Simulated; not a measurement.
The crystal of AlGaN$_{2}$ (P3m1), relaxed at this level, has 11.20 Å³/atom and a gap on the mesh of 2.69 eV:

```xyz
4
Lattice="3.1722 0.0000 0.0000 -1.5861 2.7472 0.0000 0.0000 0.0000 5.1428" Properties=species:S:1:pos:R:3 pbc="T T T"
Al    0.0000    0.0000    5.1392
Ga    1.5861    0.9157    2.5574
N     1.5861    0.9157    0.5743
N     0.0000    0.0000    3.2306
```

Cells of 8 atoms of this composition were thrown in at random at the volumes given and pushed apart as soft spheres, like charges further apart, which can already order a small cell. Each cell was relaxed without symmetry on coarser meshes and computed once more; the crystal stands on its own mesh of 12×12×6. All numbers below come from an electronic-structure code, DFT PBE, scalar-relativistic, plane waves, PAW.

Cutoff 420 eV; k points 7×7×7 on the computed 8-atom cell (Γ-centred); Gaussian smearing, width 0.02 eV; no spin polarisation. Other cells take the settings in the table.

Task: Where do the relaxations end?

Result: One draw a row:

```csv
start V/V(crystal),E − E(crystal) (meV/atom),final V/V(crystal),gap on mesh (eV),space group at 0.1 Å,k mesh,P (GPa),largest force (eV/Å)
1.00,353,0.812,1.08,P4/mmm,5×5×5,0.2,0.00
1.16,-3,0.999,2.76,Cm,5×7×5,0.1,0.01
1.25,803,1.240,0.84,P1,7×7×7,0.0,0.01
```

The gap is read on a mesh, which can miss the band edges, so it can be too wide.

Cost: 6 runs of about 8.5 core-minutes in all (earlier runs that led there not counted), on Intel Xeon Processor @ 2.50GHz (Skylake/Cascade Lake) (shared hosts).